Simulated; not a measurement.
Ti$_{2}$Cu:
```yaml
crystal:
  lattice:
    - [-1.44968, 1.44968, 5.29540]
    - [1.44968, -1.44968, 5.29540]
    - [1.44968, 1.44968, -5.29540]
  atoms:
    - { symbol: Ti, position: [0.66151, 0.66151, 0.00000] }
    - { symbol: Ti, position: [0.33849, 0.33849, 0.00000] }
    - { symbol: Cu, position: [0.00000, 0.00000, 0.00000] }
```

Relaxed with PBEsol. Special points in fractions of this cell's reciprocal vectors: Γ (0.000, 0.000, 0.000); X (0.000, 0.000, 0.500); P (0.250, 0.250, 0.250); N (0.000, 0.500, 0.000); M (0.500, 0.500, -0.500); S (0.269, 0.731, -0.269); S0 (-0.269, 0.269, 0.269); R (-0.037, 0.037, 0.500); G (0.500, 0.500, -0.037).

Task: List the band energies nearest the Fermi level at these points for the unnamed program at the PBEsol level (PAW).

Result: In eV from the Fermi level; about four levels below and three above (degenerate sets whole), none deeper than 8.9 eV; points with the same levels are listed once.

```
k                          below           above
-  -----------------------------  --------------
Γ  -3.19 -3.19 -2.93 -1.57 -0.79  0.38 1.39 1.39
X        -1.88 -1.57 -0.82 -0.77  1.55 1.97 2.56
P        -2.32 -1.60 -1.60 -1.58  0.40 0.40 2.09
N        -3.15 -1.86 -1.21 -0.74  0.25 0.43 0.59
M  -3.19 -3.19 -2.93 -1.28 -0.81  0.17 0.95 0.95
S        -1.59 -1.52 -0.45 -0.20  0.33 0.77 0.90
R        -1.80 -1.61 -0.94 -0.79  1.46 1.98 2.54
```

Space group I4/mmm (MoSi2 or CaC2 type). The first step of the workflow began from a Materials Project structure, measured or hypothetical; the Crystallography Open Database copy checked does not list it. Whether it is the stable phase at ambient conditions was not checked. The cell was relaxed with PBEsol under the symmetry of its start; whether a distortion lowers the energy is not shown. The run is not spin-polarised.

Potentials: the later of the program's two PAW sets.
